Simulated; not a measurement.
NbIr (L1₀ or tetragonal B2, P4/mmm), plane-wave PAW r²SCAN, all energies at zero smearing, with the estimated change up to a 700 eV cutoff added, with one set of potentials and settings (totals compare only within such a set). Cell of 2 atoms (1 Nb, 1 Ir): -16513.535 eV.

| element | reference phase | E (eV/atom) |
|---|---|---|
| Nb | Im-3m, 1 atoms in the cell | -4563.6321 |
| Ir | Fm-3m, 1 atoms in the cell | -11948.7272 |

Formation energy per atom, worked out: (-16513.535 − 1×(-4563.6321) − 1×(-11948.7272))/2 = -0.588 eV/atom (-57 kJ per mol of atoms), at 0 K, without zero-point energy or fitted corrections.

The first step of the workflow began from a Materials Project structure, measured or hypothetical; the Crystallography Open Database files this formula in space group No. 123, but the cells were not matched. Its standing as an ambient phase is unchecked. The cell was relaxed with r²SCAN under the symmetry of its start; its stability against distortions is not shown here. The run is not spin-polarised. The references are the lowest solids computed at this level, not always the standard phases. Scalar-relativistic: spin–orbit coupling is off unless named, which matters more the heavier the elements.

Potentials: the later of the program's two PAW sets.
